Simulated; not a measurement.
Zr2MnN2 (I4/mmm) at 2 levels of theory

One geometry, relaxed with PBE; plane waves with PAW potentials, scalar-relativistic. Collinear spin, ending at 3.0 μB a primitive cell. Gaps are the least over mesh and band path; pressure is positive in compression.

```cif
data_structure
_symmetry_space_group_name_H-M 'P 1'
_symmetry_Int_Tables_number 1
_cell_length_a 5.1234
_cell_length_b 5.1234
_cell_length_c 5.1234
_cell_angle_alpha 128.399
_cell_angle_beta 128.399
_cell_angle_gamma 75.979
_cell_volume 80.31
loop_
_atom_site_label
_atom_site_type_symbol
_atom_site_fract_x
_atom_site_fract_y
_atom_site_fract_z
_atom_site_occupancy
Zr1 Zr 0.75000 0.25000 0.50000 1
Zr2 Zr 0.25000 0.75000 0.50000 1
Mn1 Mn 0.00000 0.00000 0.00000 1
N1 N 0.23183 0.23183 0.00000 1
N2 N 0.76817 0.76817 0.00000 1
```

```json
{"level": "PBE", "cutoff (eV)": "420", "k mesh": "10×10×10", "gap (eV)": "0", "pressure (GPa)": "0.0", "largest moment (μB)": "2.48"}
```

**Question.** What comes out on the same cell with PBEsol?

**Answer.**
| level | cutoff (eV) | k mesh | gap (eV) | pressure (GPa) | largest moment (μB) |
| --- | --- | --- | --- | --- | --- |
| PBEsol | 420 | 10×10×10 | 0 | -4.9 | 2.46 |

Moments started parallel, and an antiferromagnetic order may lie lower.

The cell was found from a structure generator's guess, not taken from experiment.

Timing: 4 of the runs behind this (inputs of 5 atoms; 1 unconverged or failed) lasted 96 s to 3.5 min of wall time each, on one thread of Intel Xeon Platinum 8375C (Ice Lake). Of these: PBEsol single point, 2.4 min; PBE cell relaxation, 3.5 min. This isn't a like-for-like benchmark. The hosts were shared, so the times are rough. The program was a development build.
